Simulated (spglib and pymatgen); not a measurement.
## SiO$_{2}$ structure problem

```cif
data_O24Si12
_chemical_formula_sum 'Si12 O24'
_space_group_name_H-M_alt 'P43212'
_space_group_IT_number 96
_space_group_name_Hall 'P 4nw 2abw'
_cell_length_a 7.52579
_cell_length_b 7.52579
_cell_length_c 8.68358
_cell_angle_alpha 90.000
_cell_angle_beta 90.000
_cell_angle_gamma 90.000
loop_
_atom_site_label
_atom_site_type_symbol
_atom_site_symmetry_multiplicity
_atom_site_Wyckoff_symbol
_atom_site_fract_x
_atom_site_fract_y
_atom_site_fract_z
_atom_site_occupancy
Si1 Si 4 a 0.41597 0.41597 0.00000 1
Si2 Si 8 b 0.32611 0.12020 0.24700 1
O1 O 8 b 0.44463 0.12391 0.40051 1
O2 O 8 b 0.12040 0.11590 0.29628 1
O3 O 8 b 0.36375 0.29648 0.14673 1
```

Question: Which lines does a powder of this crystal give with Cu Kα radiation (λ = 1.54184 Å)?

Answer: Simulated powder pattern, Cu Kα, λ = 1.54184 Å (kinematic, ideal powder, no thermal factors, no anomalous dispersion; the 30 strongest lines at most, above 1 %, up to 2θ = 90°):

```json
[
 {"2θ (°)": "15.58", "d (Å)": "5.687", "I/Imax (%)": "3.2", "hkl": "(101)"},
 {"2θ (°)": "19.56", "d (Å)": "4.537", "I/Imax (%)": "13", "hkl": "(111)"},
 {"2θ (°)": "23.66", "d (Å)": "3.761", "I/Imax (%)": "38", "hkl": "(102)"},
 {"2θ (°)": "25.80", "d (Å)": "3.453", "I/Imax (%)": "100", "hkl": "(201)"},
 {"2θ (°)": "26.50", "d (Å)": "3.364", "I/Imax (%)": "22", "hkl": "(112)"},
 {"2θ (°)": "28.44", "d (Å)": "3.138", "I/Imax (%)": "15", "hkl": "(211)"},
 {"2θ (°)": "35.30", "d (Å)": "2.543", "I/Imax (%)": "2.3", "hkl": "(113)"},
 {"2θ (°)": "39.73", "d (Å)": "2.269", "I/Imax (%)": "3.1", "hkl": "(222)"},
 {"2θ (°)": "41.13", "d (Å)": "2.195", "I/Imax (%)": "3.9", "hkl": "(213)"},
 {"2θ (°)": "43.36", "d (Å)": "2.087", "I/Imax (%)": "2.9", "hkl": "(312)"},
 {"2θ (°)": "47.99", "d (Å)": "1.896", "I/Imax (%)": "7.7", "hkl": "(303)"},
 {"2θ (°)": "48.38", "d (Å)": "1.881", "I/Imax (%)": "10", "hkl": "(400)"},
 {"2θ (°)": "48.39", "d (Å)": "1.881", "I/Imax (%)": "4.1", "hkl": "(322)"},
 {"2θ (°)": "49.59", "d (Å)": "1.838", "I/Imax (%)": "8.8", "hkl": "(313)"},
 {"2θ (°)": "54.54", "d (Å)": "1.683", "I/Imax (%)": "2.2", "hkl": "(412)"},
 {"2θ (°)": "55.63", "d (Å)": "1.652", "I/Imax (%)": "2.1", "hkl": "(421)"},
 {"2θ (°)": "57.46", "d (Å)": "1.604", "I/Imax (%)": "2.1", "hkl": "(314)"},
 {"2θ (°)": "58.54", "d (Å)": "1.577", "I/Imax (%)": "4.3", "hkl": "(205)"},
 {"2θ (°)": "61.64", "d (Å)": "1.505", "I/Imax (%)": "3.9", "hkl": "(324)"},
 {"2θ (°)": "65.35", "d (Å)": "1.428", "I/Imax (%)": "1.9", "hkl": "(305)"},
 {"2θ (°)": "65.65", "d (Å)": "1.422", "I/Imax (%)": "5.7", "hkl": "(502)+(432)"},
 {"2θ (°)": "66.96", "d (Å)": "1.397", "I/Imax (%)": "3.4", "hkl": "(512)+(520)"},
 {"2θ (°)": "67.94", "d (Å)": "1.380", "I/Imax (%)": "3.4", "hkl": "(521)"},
 {"2θ (°)": "70.52", "d (Å)": "1.335", "I/Imax (%)": "3.3", "hkl": "(433)+(503)"},
 {"2θ (°)": "74.66", "d (Å)": "1.271", "I/Imax (%)": "4.6", "hkl": "(226)"},
 {"2θ (°)": "75.55", "d (Å)": "1.258", "I/Imax (%)": "2.7", "hkl": "(523)"},
 {"2θ (°)": "77.09", "d (Å)": "1.237", "I/Imax (%)": "3.0", "hkl": "(532)+(610)"},
 {"2θ (°)": "79.27", "d (Å)": "1.209", "I/Imax (%)": "3.6", "hkl": "(425)"},
 {"2θ (°)": "81.69", "d (Å)": "1.179", "I/Imax (%)": "2.3", "hkl": "(533)"},
 {"2θ (°)": "85.61", "d (Å)": "1.134", "I/Imax (%)": "2.7", "hkl": "(542)"}
]
```

Coordinates from mp-559872 of the Materials Project (computed, not measured). Worked out with spglib and pymatgen to 0.01 Å.
